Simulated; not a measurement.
A: ZrB₂ (AlB2 type, space group P6/mmm), a = 3.1677 Å, b = 3.1677 Å, c = 3.5503 Å, α = 90.00°, β = 90.00°, γ = 120.00°
B: La$_{2}$SeO$_{2}$ (space group P-3m1), a = 4.093 Å, b = 4.093 Å, c = 7.171 Å, α = 90.00°, β = 90.00°, γ = 120.00°
C: CuAu (CuAu type, space group P4/mmm), a = b = 2.8606 Å, c = 3.5518 Å, α = β = γ = 90.00°

Scan: energy against volume (even scaling of the relaxed cell, symmetry kept). One method and one kind of scan serve all of them; meshes and ranges differ. All were relaxed with their symmetry unable to fall. CuAu is run without spin polarisation. La2SeO2 is run without spin polarisation. Spin-orbit coupling is left out. ZrB2 is run without spin polarisation.

Order them by bulk modulus at fixed cell shape (fitted) (highest first) at the level r2SCAN (plane waves to 500 eV, PAW, scalar-relativistic).

A (243 GPa), C (158 GPa), B (97.1 GPa)

(A scan under strain: stresses follow from slopes of the energy per volume, elastic moduli from its curvatures.)
